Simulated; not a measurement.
An input:

Input:
```yaml
crystal:
  lattice:
    - [11.6565817597, 0.0, 0.0]
    - [0.0, 5.5047490002, 0.0]
    - [0.0, 0.0, 6.8698787321]
  atoms:
    - { symbol: Ta, position: [0.0590096439, 0.25, 0.1611180227] }
    - { symbol: Ta, position: [0.9409903561, 0.75, 0.8388819773] }
    - { symbol: Ta, position: [0.4409903561, 0.75, 0.6611180227] }
    - { symbol: Ta, position: [0.5590096439, 0.25, 0.3388819773] }
    - { symbol: As, position: [0.8460272059, 0.25, 0.5275576995] }
    - { symbol: As, position: [0.1539727941, 0.75, 0.4724423005] }
    - { symbol: As, position: [0.6539727941, 0.75, 0.0275576995] }
    - { symbol: As, position: [0.3460272059, 0.25, 0.9724423005] }
    - { symbol: O, position: [0.2050094197, 0.25, 0.0179799158] }
    - { symbol: O, position: [0.7949905803, 0.75, 0.9820200842] }
    - { symbol: O, position: [0.2949905803, 0.75, 0.5179799158] }
    - { symbol: O, position: [0.7050094197, 0.25, 0.4820200842] }
    - { symbol: O, position: [0.122719077, 0.4992607462, 0.3485797688] }
    - { symbol: O, position: [0.877280923, 0.5007392538, 0.6514202312] }
    - { symbol: O, position: [0.377280923, 0.5007392538, 0.8485797688] }
    - { symbol: O, position: [0.622719077, 0.4992607462, 0.1514202312] }
    - { symbol: O, position: [0.622719077, 0.0007392538, 0.1514202312] }
    - { symbol: O, position: [0.377280923, 0.9992607462, 0.8485797688] }
    - { symbol: O, position: [0.877280923, 0.9992607462, 0.6514202312] }
    - { symbol: O, position: [0.122719077, 0.0007392538, 0.3485797688] }
    - { symbol: O, position: [0.4139711171, 0.25, 0.1868042195] }
    - { symbol: O, position: [0.5860288829, 0.75, 0.8131957805] }
    - { symbol: O, position: [0.0860288829, 0.75, 0.6868042195] }
    - { symbol: O, position: [0.9139711171, 0.25, 0.3131957805] }
    - { symbol: O, position: [0.0, 0.0, 0.0] }
    - { symbol: O, position: [0.5, 0.0, 0.5] }
    - { symbol: O, position: [0.5, 0.5, 0.5] }
    - { symbol: O, position: [0.0, 0.5, 0.0] }
kpoints:
  mp_grid: { grid: [3, 5, 4] }
  band_path:
    path:
      - [[0.0, 0.0, 0.0], [0.5, 0.0, 0.0], [0.5, 0.5, 0.0], [0.0, 0.5, 0.0], [0.0, 0.0, 0.0], [0.0, 0.0, 0.5], [0.5, 0.0, 0.5], [0.5, 0.5, 0.5], [0.0, 0.5, 0.5], [0.0, 0.0, 0.5]]  # Γ-X-S-Y-Γ-Z-U-R-T-Z
      - [[0.5, 0.0, 0.0], [0.5, 0.0, 0.5]]  # X-U
      - [[0.0, 0.5, 0.0], [0.0, 0.5, 0.5]]  # Y-T
      - [[0.5, 0.5, 0.0], [0.5, 0.5, 0.5]]  # S-R
      - [VBM, CBM]
    npoints: 5
hamiltonian:
  xc: r2scan
  pseudopotentials: { paw: { folder: ./paw }, kind: paw }
scf:
  n_extra_bands: 40
  convergence: { dr2_threshold: 0.0000000001 }
  occupations: { method: fixed }
checkpoint: { write: static.run }
output:
  forces: true
  stress: true
  eigenvalues: true
  cutoff_correction: 700 eV
  dos:
    e_range: [-15.0, 12.0]
    de: 0.05
    nscf_kmesh: { grid: [4, 8, 6] }
    projected: { site_lists: { cell: [As, O, Ta] } }
```

How many symmetry operations and irreducible k-points will the run report?

8 operations, 18 of 60 k-points.

With a cutoff of 500 eV, how many plane waves at Γ?

11175.

It took around 40 core-minutes (rough) on shared server cores.

Space group Pnma. The workflow started from a Materials Project entry (that database holds measured and hypothetical structures alike); the Crystallography Open Database copy checked does not list it. Whether it is the stable phase at ambient conditions was not checked. The cell was relaxed with r²SCAN under the symmetry of its start; whether a distortion lowers the energy is not shown. The run is not spin-polarised. Scalar-relativistic: spin–orbit coupling is off unless named, which matters more the heavier the elements.

Potentials: the earlier of the program's two PAW sets. The files were generated under PBE; for other functionals the program regenerates the frozen cores, and for LDA and PBEsol the local potential too.

The program is a plane-wave DFT code.
